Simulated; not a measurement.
A starting guess for HfB$_{2}$:

```xyz
3
Lattice="3.1400 0.0000 0.0000 -1.5700 2.7193 0.0000 0.0000 0.0000 3.4800" Properties=species:S:1:pos:R:3 pbc="T T T"
Hf     0.0000     0.0000     0.0000
B      0.0000     1.8129     1.7400
B      1.5700     0.9064     1.7400
```

Question: What pressure does PBE in a plane-wave PAW code find here?

Answer: 1.4 GPa.

Question: Cell and atoms are relaxed under the start's symmetry. What changes?

Answer: The volume grows by 0.5 % and the energy changes by 0 meV/atom; space group P6/mmm. Structure at the end of this first relaxation, on a coarse k-mesh:
```xyz
3
Lattice="3.1479 0.0000 0.0000 -1.5739 2.7261 0.0000 0.0000 0.0000 3.4812" Properties=species:S:1:pos:R:3 pbc="T T T"
Hf     0.0000     0.0000     0.0000
B      0.0000     1.8174     1.7406
B      1.5739     0.9087     1.7406
```

Symmetry was held in the PBE relaxation. The run is not spin-polarised. Scalar-relativistic: spin–orbit coupling is off unless named, which matters more the heavier the elements.

Potentials: the later of the program's two PAW sets.
